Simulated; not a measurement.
**MnNiPd, settings compared**

The command:

```bash
dft run input.yaml --threads 1 --pin off --max-ram 2560MiB --backend cpu --events-out ev --progress --plain --runs-dir out
```

The input file (plane waves):

```yaml
crystal:
  lattice:
    - [3.151958, 5.459349, 0.0]
    - [-3.151958, 5.459349, 0.0]
    - [0.0, 0.0, 3.151547]
  atoms:
    - { symbol: Ni, position: [0.6, 0.4, 0.5] }
    - { symbol: Ni, position: [0.4, 0.0, 0.5] }
    - { symbol: Ni, position: [0.0, 0.6, 0.5] }
    - { symbol: Pd, position: [0.0, 0.0, 0.5] }
    - { symbol: Pd, position: [0.3333, 0.3334, 0.0] }
    - { symbol: Pd, position: [0.6667, 0.6666, 0.0] }
    - { symbol: Mn, position: [0.26, 0.74, 0.0] }
    - { symbol: Mn, position: [0.74, 0.0, 0.0] }
    - { symbol: Mn, position: [0.0, 0.26, 0.0] }
  symmetry: { tolerance: 0.0003 }
kpoints:
  mp_grid: { grid: [4, 4, 6], shift: [0, 0, 0] }
magnetization:
  spin_polarized: false
scf:
  occupations: { method: fermi_dirac }
hamiltonian:
  pseudopotentials: { kind: paw }
  xc: pbe
basis:
  ecutwfc: 420
output:
  forces: true
  stress: true
  eigenvalues: true
```

Origin of the cell: a known structure type with other elements, at an estimated volume, so it need not be a known compound.

The smearing width isn't typed, so it takes its default of 0.1 eV.

Output of this run (shortened):

```
SCF iter   1: F=—  HF=-50128.515084 eV  Δρ=9.87e-3  dr2=5.82e-2  defer=8
SCF iter   2: F=—  HF=-50128.508152 eV  Δρ=4.51e-3  dr2=1.49e-2  defer=10
SCF iter   3: F=—  HF=-50128.507583 eV  Δρ=9.17e-4  dr2=8.26e-4  defer=10
SCF iter   4: F=—  HF=-50128.507606 eV  Δρ=2.66e-4  dr2=1.04e-4  defer=10
SCF iter   5: F=—  HF=-50128.507594 eV  Δρ=8.31e-5  dr2=9.17e-6  defer=10
SCF iter   6: F=—  HF=-50128.507569 eV  Δρ=3.12e-5  dr2=1.45e-6  defer=10
SCF iter   7: F=—  HF=-50128.507569 eV  Δρ=2.08e-5  dr2=2.32e-7  defer=10
SCF iter   8: F=-50128.507569 eV  HF=-50128.507569 eV  Δρ=7.63e-6  dr2=2.62e-8
SCF 1 converged in 8 iterations: F = -50128.507569 eV  dr2 = 2.62e-8
SCF converged after 8 iterations
Free energy (F): -50128.507569 eV
Harris-Foulkes:  -50128.507569 eV  (|F-HF|=1.50e-8)
Internal energy: -50128.017066 eV  (E = F + TS)
E sigma→0 (E₀):  -50128.262317 eV
Entropy (-TS):   -0.490502 eV (-54.500 meV/atom)
Fermi energy:    20.165197 eV
--- Per-component energies (eV) ---
  E_band       = -1700.773146
  E_kinetic    = 3329.663121
  E_local      = -20769.705004  (includes V_loc(G=0)·N_el)
  E_nonlocal   = 3281.121198
  E_hartree    = 8668.023480
  E_xc         = -1111.578647
  E_vxc        = -1413.355911  (∫ρ·V_xc dr)
  E_paw        = -20040.374912  (= ΣΔE_a)
  E_vpaw       = -3464.541097  (= ΣTr[D̂ρ^β])
  E_aug_tail   = 0.002232  (compensation charges beyond the density's cutoff)
  E_ewald      = -23485.168535
  E_smearing   = -0.490502  (= −TS)
  Σ components = -50128.507569   (vs F -50128.507569, Δ=0.00e0)
--- Forces (eV/Å), atoms counted from 1 ---
  atom   1  Ni     0.638665     0.000000     0.000000
  atom   2  Ni    -0.319332    -0.553100     0.000000
  atom   3  Ni    -0.319332     0.553100     0.000000
  atom   4  Pd    -0.000000     0.000000     0.000000
  atom   5  Pd     0.000000    -0.000000     0.000000
  atom   6  Pd    -0.000000     0.000000     0.000000
  atom   7  Mn     1.553741     0.000000     0.000000
  atom   8  Mn    -0.776870    -1.345579     0.000000
  atom   9  Mn    -0.776870     1.345579     0.000000
  max |Σ_I F_I| component: 6.66e-16 eV/Å
--- Stress (GPa, compression-positive) ---
       24.325330      -0.000000       0.000000
        0.000000      24.325330       0.000000
        0.000000       0.000000      22.665091
  P = ⅓ Tr σ = 23.7719 GPa (237.719 kbar)
```

The same input was run again with these changes:

1. `scf.occupations.width` default → 0.15; `hamiltonian.dispersion` default → d4
2. `scf.occupations.method` fermi_dirac → gaussian; `scf.occupations.width` default → 0.05
3. `total_charge` default → -1; `scf.convergence.dr2_threshold` default → 1.0e-08; `basis.ecutwfc` 420 → "600 eV"
4. `basis.ecutrho_ratio` default → 0; `scf.max_iter` default → 60

| run | end | SCF iterations | P (GPa) | max force component (eV/Å) | moment (μB) | ΔE(σ→0) (meV/atom) |
| --- | --- | --- | --- | --- | --- | --- |
| base | converged | 8 | 23.77 | 1.554 | – | 0 |
| 1 | converged | 8 | 19.34 | 1.613 | – | – |
| 2 | converged | 7 | 23.14 | 1.472 | – | -1.71 |
| 3 | converged | 12 | – | 1.464 | – | – |
| 4 | input refused | 0 | – | – | – | – |

Energies are compared only where functional, datasets, charge and starting cell are the same.

Caveats of the base run: no spin polarisation, so a magnetic state may lie lower; the k mesh is coarse if the cell is a metal.

Run 3: charged cell with a uniform background, whose pressure depends on convention.

The base run ran for 28 s on 1 thread of Intel(R) Xeon(R) Platinum 8488C (Sapphire Rapids) (shared host), peak memory 0.58 GiB, from the program's own first density.
